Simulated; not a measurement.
A distorted cell of SiO2 (space group Fd-3m):

```yaml
crystal:
  lattice:
    - [0.00000, 3.55245, 3.69455]
    - [3.55245, 0.00000, 3.69455]
    - [3.55245, 3.55245, 0.00000]
  atoms:
    - { symbol: Si, position: [0.75000, 0.75000, 0.75000] }
    - { symbol: Si, position: [0.50000, 0.50000, 0.50000] }
    - { symbol: O, position: [0.62500, 0.62500, 0.12500] }
    - { symbol: O, position: [0.62500, 0.12500, 0.62500] }
    - { symbol: O, position: [0.62500, 0.62500, 0.62500] }
    - { symbol: O, position: [0.12500, 0.62500, 0.62500] }
```

These are r2SCAN (plane waves to 500 eV, PAW, scalar-relativistic) values and carry that method's errors. k mesh 8×8×8 (Γ-centred), Fermi-Dirac smearing 0.05 eV. Energies are smeared free energies. Compression counts positive. SiO2 was relaxed with its symmetry unable to fall. This is a high-temperature form of SiO2.

Give the stress tensor in GPa and the pressure.


```
   16.0      0.0      0.0
    0.0     16.0      0.0
    0.0      0.0     14.0
```
The pressure, a third of the trace, is 15.3 GPa.

It is the relaxed cell deformed to V/V₀ = 0.920, (c/a)/(c/a)₀ = 1.040, c along z, fractional positions held. What is its energy relative to the relaxed cell?

63.3 meV/atom.

(Under strain, the slope of the energy per volume gives the stress and its curvature an elastic modulus.)
